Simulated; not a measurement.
MgSeI: balancing the decomposition

The calculation used DFT PBE, scalar-relativistic, plane waves, PAW. Settings: cutoff 420 eV, Γ-centred meshes spaced at most about 0.3 Å⁻¹, and about 0.25 Å⁻¹ or finer for metals (2π included), Gaussian smearing. No spin polarisation.

The zero of energy is the elements' standard structures at the same level; no fitted shifts are applied.

These are static total energies at zero pressure. Weakly bound directions are ill-defined at this level, which has no dispersion term (MgI2 P-3m1). These runs have no spin–orbit coupling, which can matter for I. In MgSeI p3m1 an odd number of electrons in the primitive cell allows no gap without spin; a larger cell or a magnetic state could open one. The reference forms of I and Se are held partly by dispersion forces, which this level lacks.

A trial sheet of MgSeI (reached from: Janus sheet of the ZrTe2 type; relaxed: layer group p3m1 (No. 69), a = 3.770 Å, b = 3.770 Å, γ = 120.0°, thickness 3.61 Å between the outermost nuclei) has a formation energy of -0.585 eV/atom. At its composition the lowest mixture among the elements and 4 reference phases computed alike (others may be missing) consists of these:

| phase | source | ΔE_f (eV/atom) |
| --- | --- | --- |
| Se (solid) | element | 0.000 |
| MgI2 (P-3m1) | Materials Project | -1.068 |
| MgSe (P6_3mc) | Materials Project | -1.261 |

**Question.** Write the balanced decomposition and find its energy per atom, per formula unit and per mole of formula units.

**Answer.** Balancing Mg, Se and I gives 2 MgSeI → Se + MgI2 + MgSe. The left side holds 6 atoms, and the products take 1/6 (Se), 3/6 (MgI2) and 2/6 (MgSe) of them. The mixture therefore lies at 1/6 × (0.000) + 3/6 × (-1.068) + 2/6 × (-1.261) = -0.954 eV/atom. The reaction energy is -0.954 − (-0.585) = -0.369 eV/atom. Times 3 atoms that is -1.107 eV per MgSeI, and times 96.485 it is -107 kJ per mole of MgSeI. Decomposition is downhill, so the trial structure is unstable against this mixture. The rivals are bulk phases, so the margin includes the cost of making a free sheet.
